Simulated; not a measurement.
PbSe (rock salt), conventional cell a = b = c = 6.1016 Å, α = β = γ = 90.00°. The calculation uses the primitive cell of 2 atoms, to which meshes and values per cell refer.

The cubic crystal is stretched along [001] and shrunk across it; the ratio is the stretch along the axis over the stretch across it, 1 for the crystal above. The volume and, as far as symmetry lets them, the atoms relax at each ratio.

Computed with PBEsol (plane waves to 420 eV, PAW, scalar-relativistic). E is the zero-smearing estimate. Stress and pressure are positive under compression. Meshes differ from point to point; differences under 0.01 eV/atom mean nothing. k meshes: 10×10×10, 11×11×11, 9×9×9. σ∥ − σ⊥ is the stress along the axis minus that across it. PbSe was relaxed with its symmetry unable to fall. Spin-orbit coupling is left out, though Pb is heavy. The zero of ΔE is the cubic cell at ratio 1.

Problem. Estimate the ΔE (eV/atom) and σ∥ − σ⊥ (GPa) for ratio = 0.831, 0.934, 1.037, 1.106, 1.140.

Solution. 
| ratio | ΔE (eV/atom) | σ∥ − σ⊥ (GPa) |
|---|---|---|
| 0.831 | 0.27 | 20.6 |
| 0.934 | 0.04 | 9.2 |
| 1.037 | 0.01 | -4.2 |
| 1.106 | 0.06 | -9.2 |
| 1.140 | 0.10 | -10.4 |

(A scan under strain: stresses follow from slopes of the energy per volume, elastic moduli from its curvatures.)
